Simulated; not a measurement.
PbSe (I4/mmm) from a database of computed structures, relaxed with r2SCAN+rVV10, was run in a PAW code under altered settings. All numbers are computed, without spin polarisation but where a row says otherwise.

```yaml
crystal:
  lattice:
    - [0.00000, 6.53869, 3.07367]
    - [3.07367, 0.00000, 3.07367]
    - [3.07367, 6.53869, 0.00000]
  atoms:
    - { symbol: Pb, position: [0.13242, 0.85063, 0.14937] }
    - { symbol: Pb, position: [0.85063, 0.13242, 0.86758] }
    - { symbol: Se, position: [0.63732, 0.34564, 0.65436] }
    - { symbol: Se, position: [0.34564, 0.63732, 0.36268] }
```

The base run's other keys:
```yaml
kpoints:
  mp_grid: { grid: [4, 4, 4] }
hamiltonian:
  xc: hse06
scf:
  occupations: { method: fixed }
  n_extra_bands: 5
```

It takes 20 iterations with 2389 plane waves at 420 eV and 18 k points, and leaves a mean stress of +0.62 GPa. The gap over this mesh is 1.125 eV. It ran on 4 threads of AMD EPYC 9R45 96-Core Processor (Zen 5) (shared host).

Outcomes, with energy and stress as changes against the base:
```tsv
setting	outcome	ΔF (meV/atom)	Δ mean stress (GPa)	gap on the mesh (eV)	iterations	wall time
PBE hybrid, exx coeff 1.0, omega 0.1 1/Å	converged	–	-2.9	3.996	29	48 s
PBE hybrid, exx coeff 0.3, omega 0.5 1/Å	converged	–	+0.2	0.855	18	29 s
PBE hybrid, exx coeff 0.2, omega 0.5 1/Å	converged	–	+0.5	0.771	16	28 s
PBE hybrid, exx coeff 1.5, omega 0.5 1/Å	refused	–	–	–	–	0.02 s
scf.mixing.preconditioner: none	converged	0.0	0.0	1.125	20	33 s
```
A dash marks a value that wasn't obtained or can't be compared. Stress is positive in compression. The base took 34 s.

- PBE hybrid, exx coeff 1.0, omega 0.1 1/Å. That is 100 % exact exchange, screened with ω = 0.1 1/Å, against HSE06's 25 % screened at 0.208 1/Å. The mean stress moves by -2.9 GPa and the gap on the mesh by +2.872 eV (to 3.996). Totals of different functionals aren't comparable. The program warns that on this mesh the truncation of the exchange isn't bounded, so part of the change can be an error of the mesh.
- PBE hybrid, exx coeff 0.3, omega 0.5 1/Å. That is 30 % exact exchange, screened with ω = 0.5 1/Å, against HSE06's 25 % screened at 0.208 1/Å. The mean stress moves by +0.2 GPa and the gap on the mesh by -0.269 eV (to 0.855). Totals of different functionals aren't comparable.
- PBE hybrid, exx coeff 0.2, omega 0.5 1/Å. That is 20 % exact exchange, screened with ω = 0.5 1/Å, against HSE06's 25 % screened at 0.208 1/Å. The mean stress moves by +0.5 GPa and the gap on the mesh by -0.353 eV (to 0.771). Totals of different functionals aren't comparable.
- PBE hybrid, exx coeff 1.5, omega 0.5 1/Å. The input is refused before any iteration. Error: invalid value for `hamiltonian.xc.exx.coeff`: must be finite and in (0, 1]; got 1.5

Within 1 meV an atom, 0.1 GPa and 0.005 eV of the base stay: scf.mixing.preconditioner: none.

Spin-orbit coupling is left out; in compounds of Pb, Bi, Tl or Hg it can lower a gap by up to about 1 eV, split its edges or invert the bands.

The program warns that its thresholds are loose for a hybrid's stress.

The meshes of the hybrids are coarse, so their gaps aren't converged to the digits shown.
